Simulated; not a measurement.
**PaSb (zincblende structure)**

Computed with an electronic-structure code (plane waves, PAW, 420 eV cutoff): PBE+U (U_eff = 2 eV on Pa 5f), scalar-relativistic, collinear spin, Γ-centred 8×8×8 mesh, 0.05 eV Gaussian smearing; PAW files: the program's generated set soft_2.

```yaml
crystal:
  lattice:
    - [0.00000, 3.57168, 3.57168]
    - [3.57168, 0.00000, 3.57168]
    - [3.57168, 3.57168, 0.00000]
  atoms:
    - { symbol: Pa, position: [0.00000, 0.00000, 0.00000] }
    - { symbol: Sb, position: [0.25000, 0.25000, 0.25000] }
```

This is a trial structure: such lanthanide and actinide compounds mostly take the rock-salt structure.

Magnetic state: ferromagnetic, site spin moments Pa 1.58 μB.

The run above is the reference. The same cell was run again with other input settings; several of them aren't fit for production, so the rows show the settings' effect and aren't properties of the material.

| keys changed | outcome | ΔE (meV/atom) | P (GPa) | gap on the mesh (eV) | cell moment (μB) | largest force component (eV/Å) | SCF iterations | rough core-seconds | new warnings |
| --- | --- | --- | --- | --- | --- | --- | --- | --- | --- |
| none (reference) | converged | 0.0 | 0.0 | 0.09 | 2.00 | 0.003 | – | – | – |
| scf.algorithm: "direct_min" | converged | 0.0 | 0.0 | 0.09 | 2.00 | 0.003 | 37 | 300 | – |

ΔE is the energy with the smearing extrapolated to zero. It is left out where the change alters the Hamiltonian or the spin treatment. The varied runs start from atomic densities (corrected by the program's trained start where that serves), with the default search for lower states unless a row changes it, while the reference went on from a saved state, so a magnet may end in another state whatever the setting.

**Question.** What happens with these changes: hamiltonian.xc: "pbe" → "lda"; basis.ecutwfc: 420 → "300 eV"?

**Answer.** outcome converged, P (GPa) -5.2, gap on the mesh (eV) metal, cell moment (μB) 1.48, largest force component (eV/Å) 0.000, SCF iterations 20, rough core-seconds 21, new warnings cutoff below recommended; filled band counts differ across k points.

2 further runs (cut off, refused for memory, with changed atoms or starts, or in doubt) are left out.

Of the reference: With a Hubbard U or exact exchange the result depends on the state in which the open shell ends, and a lower one can't be excluded. Spin–orbit coupling, which matters for such heavy elements, is left out. Site moments are of spin, integrated over atomic spheres. Spin–orbit coupling shifts the heavy anion's p levels by more than this gap and may close it.

Hardware for the timed run behind this: 2 threads of Arm Neoverse V1. The host was shared, and the program was a development build.
